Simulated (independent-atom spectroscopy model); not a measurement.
Calculated for a thin film: kinematic factor at the mean atomic weight, Rutherford cross section in the laboratory frame with L'Ecuyer screening, area = atoms × cross section. Energy loss, isotope splitting and nuclear resonances are left out, resolution is ideal, and atoms about as light as the ion give no peak. Conditions: 2 MeV ⁴He ions, scattering angle 120°.

Question: Which composition gives this spectrum?

| energy (keV) | relative intensity |
| --- | --- |
| 927 | 9.7 |
| 1612 | 100.0 |

In this model the signal per atom, relative to the largest, is 0.0888 for the peak at 927, 1.00 for the peak at 1612.

A. Fe₁₁O₁₂
B. Fe₁₁O₆
C. FeO₂
D. Fe₂₂O₁₃

Answer: A. Assignments: 927 O, 1612 Fe. Intensity over signal per atom gives O 9.7/0.0888 ≈ 110, Fe 100.0/1.00 ≈ 100, in the ratio 12 : 11.
